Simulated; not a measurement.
## AcSi₂ (MoSi2-type structure)

The computed numbers are results of PBE, scalar-relativistic (no spin polarisation) in a plane-wave PAW code at 600 eV, Γ-centred 14×14×14 mesh, 0.05 eV Gaussian smearing; PAW files: the program's generated set soft_2.

```yaml
crystal:
  lattice:
    - [-1.76979, 1.76979, 5.50488]
    - [1.76979, -1.76979, 5.50488]
    - [1.76979, 1.76979, -5.50488]
  atoms:
    - { symbol: Ac, position: [0.00000, 0.00000, 0.00000] }
    - { symbol: Si, position: [0.28813, 0.28813, 0.00000] }
    - { symbol: Si, position: [0.71187, 0.71187, 0.00000] }
```

The start was a prototype's sites filled with these elements, not a measured cell.

The geometry was relaxed with PBE and stays fixed; the gap of the first row includes a band path, the others are on their meshes. A negative pressure means that the level wants a smaller cell.

```csv
level,k-mesh,gap (eV),P (GPa),f electrons (Löwdin),rough cost (core-min)
PBE,14×14×14,metal,0.0,0.51,–
PBEsol,14×14×14,metal,-2.6,0.51,1.4
```

Problem. Give the gap and the pressure for LDA (14×14×14).

Solution. Gap zero (metallic), pressure -3.8 GPa; cost about 80 core-seconds.

**Why the levels differ.**

To first order a pressure P at this geometry moves the equilibrium volume by ΔV/V ≈ P/B0, with B0 = 67 GPa from PBE's equation of state: PBEsol −2.63/66.7 = −3.9 %, about 22.1 Å³/atom; LDA −3.81/66.7 = −5.7 %, about 21.7 Å³/atom (from 22.99). These are estimates, not relaxations.

The pressures rise from LDA over PBEsol to PBE. The gradient terms favour an uneven density and so weaken the binding; PBEsol's are smaller than PBE's, and LDA has none.

No row holds spin–orbit coupling, which matters for elements this heavy.

The cell is a metal with an odd number of electrons, and spin polarisation wasn't tried.

Pressures are a third of the stress tensor's trace; costs are rough, on shared cores.

Hardware used for the timed run behind this: 2 threads of Arm Neoverse V2. The host was shared with other jobs. The program was a development build.
